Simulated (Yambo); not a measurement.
Yambo run on GaAlAs2 (space group R3m, No. 160). The wavefunctions are PBE (stringent potentials; Quantum ESPRESSO, PseudoDojo norm-conserving, 114 Ry, no spin-orbit coupling) ones on a 4×4×4 mesh (35 occupied bands); a = 6.937 Å, b = 6.937 Å, c = 6.937 Å, α = 33.60°, β = 33.60°, γ = 33.60°.

Yambo input:

```
rim_cut
HF_and_locXC
RandQpts= 1000000
RandGvec= 1 Ry
EXXRLvcs= 114 Ry
VXCRLvcs= 456 Ry
% QPkrange
 1 | 1 | 35 | 36 |
 3 | 3 | 35 | 36 |
 7 | 7 | 35 | 36 |
 13 | 13 | 35 | 36 |
%
```

k points by index: 1 = Γ, 3 = L, 7 = F, 13 = Z.

The o-*.hf file then holds:

```
#    K-point    Band    Eo [eV]    Ehf [eV]    Vxc [eV]    Vnlxc [eV]
#
    1    35    0.000000    -1.705625    -13.76183    -15.46746
    1    36    0.895831    4.593912    -13.62234    -9.924258
    3    35    -1.771940    -4.205179    -12.35726    -14.79050
    3    36    2.292370    6.194975    -9.777004    -5.874399
    7    35    -0.977314    -2.902568    -12.95146    -14.87672
    7    36    1.305112    4.917379    -11.16151    -7.549241
    13    35    -0.443573    -2.270706    -13.54739    -15.37452
    13    36    1.638289    5.593231    -12.80066    -8.845714
```
Exchange alone, without screening.

Geometry relaxed with PBEsol.

The structure is a Materials Project entry; no match was found in the copy of COD used, and its stability was not checked.
